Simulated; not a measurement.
## Si: from a starting cell to a relaxed one

The start is a generated cell, Si built in the lonsdaleite structure type. The cell and all atomic positions are relaxed at zero pressure with r2SCAN (plane waves to 500 eV, PAW, scalar-relativistic). The first steps use a coarse 7×7×4 k-mesh.

Starting cell:
```
CELL_PARAMETERS angstrom
      3.63337     0.00000     0.00000
     -1.81669     3.14659     0.00000
      0.00000     0.00000     6.05997
ATOMIC_POSITIONS crystal
  Si 0.33333 0.66667 0.05995
  Si 0.66667 0.33333 0.55995
  Si 0.66667 0.33333 0.94005
  Si 0.33333 0.66667 0.44005
```

Task: What pressure does the first self-consistent step give?

Result: +20.4 GPa (positive: the cell is compressed).

Task: Which atoms feel the largest initial force, and how large is it?

Result: 0.86 eV/Å, on Si1, Si2, Si3, Si4 (atoms numbered as listed).

Task: By how much does the energy per atom fall from start to end?

Result: 0.17 eV/atom.

Task: How does the volume per atom move from start to end?

Result: +16.4 %, from 17.32 to 20.16 Å³/atom.

Task: How do the shortest distances between atoms change?

Result: The closest pairs of elements (up to four, under 3.6 Å), start → end: Si–Si 2.22 → 2.35 Å.

Task: What does it relax into? Give the structure.

Result: 
```cif
data_Si4
_chemical_formula_sum 'Si4'
_space_group_name_H-M_alt 'P63/mmc'
_space_group_IT_number 194
_space_group_name_Hall '-P 6c 2c'
_cell_length_a 3.83200
_cell_length_b 3.83200
_cell_length_c 6.34167
_cell_angle_alpha 90.000
_cell_angle_beta 90.000
_cell_angle_gamma 120.000
loop_
_atom_site_label
_atom_site_type_symbol
_atom_site_symmetry_multiplicity
_atom_site_Wyckoff_symbol
_atom_site_fract_x
_atom_site_fract_y
_atom_site_fract_z
_atom_site_occupancy
Si1 Si 4 f 0.33333 0.66667 0.06308 1
```

The space group stays P6₃/mmc (No. 194) (the run could not lower it); the end is AFLOW prototype A_hP4_194_f (as in C), with 4 atoms in the primitive cell. Final values are on a 10×10×5 k-mesh of the relaxed cell. No spin polarisation in the result.

The run could not lose the symmetry of its start; a randomly shaken copy of 8 atoms returns to this structure.

The relaxed structure here is a generated cell of Si: the first start was made by placing the elements on the sites of a structure type, and the end is hexagonal-diamond (lonsdaleite-type) silicon, a known metastable form. The stable form at ambient conditions is cubic diamond, space group No. 227.
